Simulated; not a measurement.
Does relaxation matter for the field gradients of GaAs with Sb replacing As?

Start: a supercell of GaAs (zinc blende type, F-43m) built from a COD entry, with all atoms left at the host's positions.

```cif
data_Ga27SbAs26
_symmetry_space_group_name_H-M 'F-43m'
_symmetry_Int_Tables_number 216
_cell_length_a 16.9611
_cell_length_b 16.9611
_cell_length_c 16.9611
_cell_angle_alpha 90.000
_cell_angle_beta 90.000
_cell_angle_gamma 90.000
loop_
_atom_site_label
_atom_site_type_symbol
_atom_site_symmetry_multiplicity
_atom_site_Wyckoff_symbol
_atom_site_fract_x
_atom_site_fract_y
_atom_site_fract_z
Ga1 Ga 16 e 0.4167 0.0833 0.4167
Ga3 Ga 24 g 0.7500 0.0833 0.7500
Ga5 Ga 48 h 0.7500 0.9167 0.5833
Ga14 Ga 4 d 0.7500 0.7500 0.7500
Ga18 Ga 16 e 0.0833 0.5833 0.9167
Sb Sb 4 a 0.5000 0.0000 0.5000
As29 As 48 h 0.6667 0.0000 0.6667
As32 As 16 e 0.8333 0.8333 0.6667
As36 As 16 e 0.1667 0.6667 0.8333
As42 As 24 f 0.0000 0.6667 0.0000
```

One atom of each set is listed; the run and its k-mesh use a cell of 54 atoms with edges of 11.99, 11.99, 11.99 Å.

Method: Kohn–Sham DFT, PBE, plane waves and PAW, scalar-relativistic, 420 eV cutoff, Γ-centred 2×2×2 k-points, Fermi–Dirac smearing 0.01 eV.

The largest force at the start is 1.5 eV/Å. Relaxing the ions at fixed cell moves them by 0.119 Å at most (atom 2, Ga) and 0.034 Å rms.

```tsv
site	moved (Å)	first shell before	first shell after	V_zz before (10²¹ V/m²)	η before
Ga1	0.119	1 Sb at 2.45 Å, 3 As at 2.45 Å	3 As at 2.43 Å, 1 Sb at 2.57 Å	-2.70	0.00
Ga3	0.003	4 As at 2.45 Å	4 As at 2.43–2.45 Å	0.050	0.42
Ga5	0.004	4 As at 2.45 Å	4 As at 2.45 Å	-0.017	0.27
Ga18	0.005	4 As at 2.45 Å	4 As at 2.45 Å	-0.018	0.00
Sb	0.000	4 Ga at 2.45 Å	4 Ga at 2.57 Å	0.00	–
As29	0.023	4 Ga at 2.45 Å	4 Ga at 2.43–2.45 Å	-0.41	0.08
As32	0.001	4 Ga at 2.45 Å	4 Ga at 2.45 Å	-0.027	0.00
As36	0.004	4 Ga at 2.45 Å	4 Ga at 2.45 Å	0.019	0.00
As42	0.003	4 Ga at 2.45 Å	4 Ga at 2.45 Å	-0.030	0.97
```

Task: How do the gradients change?

Result: 

| site | V_zz after | η after | change of V_zz |
| --- | --- | --- | --- |
| Ga1 | -0.31 | 0.00 | +2.39 |
| Ga3 | 0.68 | 0.28 | +0.63 |
| Ga5 | -0.16 | 0.83 | – |
| Ga18 | -0.18 | 0.00 | -0.16 |
| Sb | 0.00 | – | 0.00 |
| As29 | -1.59 | 0.10 | -1.18 |
| As32 | 0.064 | 0.00 | +0.09 |
| As36 | 0.23 | 0.00 | +0.21 |
| As42 | -0.025 | 0.95 | +0.01 |

The largest change of V_zz along a kept axis is on Ga1, from -2.70 to -0.31. Small gradients that grow severalfold: As29 (-0.41 to -1.59). In per cent, |V_zz| changes by -89 on Ga (all sites that start above 0.5). V_zz changes sign on As32 (same axis). On Ga5 the largest principal value lies along another axis in the second run, so the two V_zz can't be compared directly. Other sites without a gradient aren't listed.

The defect repeats with the cell of 54 atoms, so it feels its images: sites between two images don't show the values beside a lone defect, and zeros or small values of η there can come from the images' arrangement. Without spin–orbit coupling (the program notes it for Sb) the gradients can shift by some per cent, and by up to a factor of two, as the program warns. With a gap of 0.5 eV on this mesh, small gradients can still move by 0.1 × 10²¹ V/m² or more as the k-mesh gets denser.
Before: The neighbours have not yet relaxed around the defect (largest force 1.5 eV/Å), so a real crystal will differ.
After: The relaxation keeps the site symmetry -43m of the start, so the impurity can't leave its site; a start off the site could end lower.

Of two timed runs behind this (inputs of 54 atoms), the shorter needed 32 s of wall time and the longer 78 s, on 4 threads of Intel Xeon 6975P-C (Granite Rapids). Launch command: `dft run input.yaml --threads 4 --pin off --max-ram 8192MiB --backend cpu --events-out ev --progress --plain --runs-dir out`. The machines were shared with other jobs. The program was a development build.
